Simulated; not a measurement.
**RaCo₃ (BiF3-type structure)**

The computed numbers are results of PBEsol, scalar-relativistic (collinear spin) in a plane-wave PAW code at 600 eV, Γ-centred 8×8×8 mesh, 0.05 eV Gaussian smearing. The datasets are the program's generated set soft_2.

```
Ra Co
1.0
     0.00000    3.49019    3.49019
     3.49019    0.00000    3.49019
     3.49019    3.49019    0.00000
Ra Co
1 3
Direct
  0.00000 0.00000 0.00000
  0.50000 0.50000 0.50000
  0.25000 0.25000 0.25000
  0.75000 0.75000 0.75000
```

This is a trial structure made by placing the elements on a prototype's sites, so it needn't be the stable form.

Magnetic state: ferromagnetic, site spin moments Co 1.98, 1.70 μB.

At this volume the pressure is -9.5 GPa, so the search was stopped short, and this level's equilibrium lies at a smaller volume.

The cell has space group Fm-3m (read at 0.01 Å). In it the stress is -9.46, -9.46, -9.46, 0.00, 0.00, 0.00 GPa and the largest force component 0.000 eV/Å. Each change below starts from this cell, without further relaxation. Stress is in GPa, positive in compression, in the order xx, yy, zz, yz, xz, xy; energies are counted from the cell above and are free energies with the smearing's entropy, which match forces and stress in a metal.

Question: What happens when atom 3 (Co) is moved by 0.20 Å along x?

Answer: The energy changes by -4.6 meV per cell, and the force on it along the shift is 0.072 eV/Å (−F/u = -0.36 eV/Å²). Stress: -9.84, -9.77, -9.77, -2.11, 0.00, 0.00. Spin moments: Co 1.94, 1.62, 1.65 μB.
| atom | Fx (eV/Å) | Fy | Fz |
| --- | --- | --- | --- |
| Ra1 | 0.288 | 0.000 | 0.000 |
| Co2 | -0.211 | 0.000 | 0.000 |
| Co3 | 0.072 | 0.000 | 0.000 |
| Co4 | -0.149 | 0.000 | 0.000 |

For elements this heavy, spin–orbit coupling would shift levels and gaps; it isn't included here. The run wasn't fully tested for a lower electronic state. Site moments are of spin, integrated over atomic spheres. Only parallel moments were tried, so the real magnetic order may be another.

Cost: of two timed runs behind this (inputs of 4 atoms), the shorter needed 19 s of wall time and the longer 36 s, on 4 threads (processor not recorded). Among them: PBEsol single point, 36 s. The program was a development build.
